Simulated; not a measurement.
HgO:
```xyz
8
Lattice="6.5815 0.0000 0.0000 0.0000 5.3861 0.0000 0.0000 0.0000 3.4769" Properties=species:S:1:pos:R:3 pbc="T T T"
Hg     4.0442     4.0396     2.6068
Hg     2.5373     1.3465     0.8701
Hg     5.8280     1.3465     0.8684
Hg     0.7534     4.0396     2.6085
O      5.6851     4.0396     0.2962
O      0.8964     1.3465     3.1807
O      4.1871     1.3465     2.0346
O      2.3943     4.0396     1.4423
```

Relaxed with LDA. Special points in fractions of this cell's reciprocal vectors: Γ (0.000, 0.000, 0.000); X (0.500, 0.000, 0.000); S (0.500, 0.500, 0.000); Y (0.000, 0.500, 0.000); Z (0.000, 0.000, 0.500); U (0.500, 0.000, 0.500); R (0.500, 0.500, 0.500); T (0.000, 0.500, 0.500).

List the band energies nearest the valence-band maximum at these points for LDA with spin–orbit coupling in a plane-wave PAW code.

In eV from the valence-band maximum; about four levels below and three above (degenerate sets whole), none deeper than 8.9 eV; points with the same levels are listed once.

```
k                    below                above
-  -----------------------  -------------------
Γ  -0.99 -0.99 -0.98 -0.98  1.27 1.27 2.79 2.79
X  -1.02 -1.02 -1.02 -1.02  2.46 2.46 2.46 2.46
S  -0.46 -0.46 -0.46 -0.46  2.89 2.89 2.89 2.89
Y  -0.12 -0.12 -0.12 -0.12  1.80 1.80 1.80 1.80
Z  -0.95 -0.95 -0.95 -0.95  3.86 3.86 3.86 3.86
U  -1.30 -1.30 -1.30 -1.30  3.04 3.04 3.04 3.04
R  -0.60 -0.60 -0.60 -0.60  3.34 3.34 3.34 3.34
T  -0.18 -0.18 -0.18 -0.18  3.78 3.78 3.78 3.78
```

Space group Pnma. The workflow started from a Materials Project entry (that database holds measured and hypothetical structures alike); the Crystallography Open Database files this formula in space group No. 62, but the cells were not matched. Its standing as an ambient phase is unchecked. The cell was relaxed with LDA under the symmetry of its start; its stability against distortions is not shown here. A crystal of weakly bound chains computed without a dispersion correction: the cell and the soft elastic constants depend strongly on that.

Potentials: the later of the program's two PAW sets.
